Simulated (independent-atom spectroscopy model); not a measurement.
**ThGeO₄: photoelectron survey**

Material: ThGeO₄, density 7.163 g/cm³ (from a cell in the Crystallography Open Database). Simulated without chemical shifts from Dirac-Slater cross sections, dipole angular factors and TPP-2M paths; analyser transmission is flat. The TPP-2M gap parameter is set to 0, which shortens the paths if the solid is an insulator. Listed are full shells bound by more than 14 eV, with kinetic energy above 150 eV and area above 1 % of the strongest (a doublet is listed only if both partners pass the cuts on binding and kinetic energy, and then whole if its stronger partner passes 1 %); Auger lines and the 2s levels of N, O and F are left out, and shallow levels are bands in real solids.

Input settings:

```yaml
task: "xps"
elements: ["Th", "Ge", "O"]
counts: [1, 1, 4]
density: 7.163   # g/cm^3
photon_energy: 1486.7   # eV
source_analyser_angle: 45   # deg
valence_electrons: 32
tpp_gap_parameter: 0.0   # eV
```

Conditions: photon energy 1486.7 eV, 45° between source and analyser.

Peaks as binding energy (eV) (assignment, relative intensity): 16.6 (Th 6p3/2, 1.8), 24.5 (Th 6p1/2, 0.62), 29.2 (Ge 3d5/2, 4.3), 29.8 (Ge 3d3/2, 2.9), 85.4 (Th 5d5/2, 15.0), 92.5 (Th 5d3/2, 10.5), 120.8 (Ge 3p3/2, 10.7), 124.9 (Ge 3p1/2, 5.6), 180.1 (Ge 3s, 5.0), 182.0 (Th 5p3/2, 9.2), 229.0 (Th 5p1/2, 2.8), 290.0 (Th 5s, 2.8), 333.1 (Th 4f7/2, 100.0), 342.4 (Th 4f5/2, 78.1), 532.0 (O 1s, 37.2), 675.2 (Th 4d5/2, 54.1), 712.1 (Th 4d3/2, 36.0), 966.4 (Th 4p3/2, 18.6), 1168.0 (Th 4p1/2, 3.3), 1217.0 (Ge 2p3/2, 36.4), 1248.1 (Ge 2p1/2, 17.6), 1330.0 (Th 4s, 2.2).
